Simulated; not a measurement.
Formation energies at 0 K from DFT-LDA with PAW potentials, against the elements in the same set-up, with no fitted corrections:

```csv
phase,ΔH_f (eV/atom)
"AlPt, CsCl type",-0.957
"AlPt3, Cu3Au type",-0.720
"Al3Pt2, La2O3 or Ni2Al3 type",-1.026
```

Q: Is Al2Pt, fluorite or antifluorite type stable against these phases and the elements? Estimate its formation energy too.

A: Its ΔH_f is -0.912 eV/atom. The lowest competing mixture is 0.83 Al3Pt2 + 0.17 Al (fractions of atoms) at -0.855 eV/atom, so it lies 57 meV/atom below it and is stable within this set. The full set behind this holds at least three quarters of the ordered compounds of these elements in the selection from the Crystallography Open Database that was checked; others could change the result.

Standing as an ambient phase not checked: AlPt, CsCl type; AlPt3, Cu3Au type; Al3Pt2, La2O3 or Ni2Al3 type. All cells were relaxed under the symmetry of their starts (and spin orders); stability against distortions was not tested throughout. Rows with no word on spin ran without spin polarisation. Spin–orbit coupling is left out wherever it is not named.

Potentials: the later of the program's two PAW sets.

Formation energies count from the lowest solids of the elements computed at the same level, not from gases.
